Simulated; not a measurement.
ZnSe (zinc blende, F-43m) at seven volumes, the unnamed program at the r²SCAN level (PAW), scaled uniformly. One row is withheld.

```tsv
V (Å³/atom)	P (GPa)	gap on the k-mesh (eV)
20.683	7.60	2.29
21.365	4.64	2.14
22.047	2.13	2.00
22.729	0.00	1.87
23.411	-1.80	1.74
24.092	-3.34	1.62
24.774	?	?
```

Question: Fit the shown pressures and predict the withheld one.

Answer: P = (3/2)B₀(x^(7/2) − x^(5/2))[1 + (3/4)(B′ − 4)(x − 1)] with x = (V₀/V)^(2/3). Least squares on the six rows gives V₀ = 22.730 Å³/atom, B₀ = 65.3 GPa, B′ = 4.44. At V = 24.774, x = 0.9442 and P = -4.65 GPa. The run itself gave -4.65 GPa.

Question: Do the same for the gap.

Answer: A parabola in y = ln(V/V₀) gives E_g = 1.87 + (-4.3)y + (1)y² eV; at y = 0.0861 that is 1.51 eV. The run gave 1.51 eV.

The cell was relaxed with r²SCAN under the symmetry of its start. Spin–orbit coupling is left out wherever it is not named.

Potentials: the later of the program's two PAW sets.
